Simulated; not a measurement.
GeO₂ (rutile, P4_2/mnm) under volume change, plane-wave PAW LDA, shape and atoms relaxed at each volume.

```tsv
V (Å³/atom)	E − E(relaxed) (meV/atom)	P (GPa)	gap on the k-mesh (eV)
8.332	69.4	29.73	3.25
8.607	28.8	17.97	2.76
8.881	6.7	8.12	2.31
9.156	0.0	0.00	1.91
9.431	5.8	-6.65	1.56
9.706	22.0	-11.96	1.27
9.980	46.1	-16.04	1.04
```

What does a third-order Birch–Murnaghan fit give for V₀, B₀ and B′?

V₀ = 9.16 Å³/atom, B₀ = 241 GPa, B′ = 5.8.

How does the gap respond to pressure near equilibrium?

dE_g/d ln V ≈ -12.2 eV, so dE_g/dP = −(dE_g/d ln V)/B₀ ≈ 50 meV/GPa (for the gap sampled on this mesh).

The LDA relaxation kept the symmetry of its start; phonons on a q-mesh show no instability. Spin–orbit coupling is left out wherever it is not named.

Potentials: the later of the program's two PAW sets.
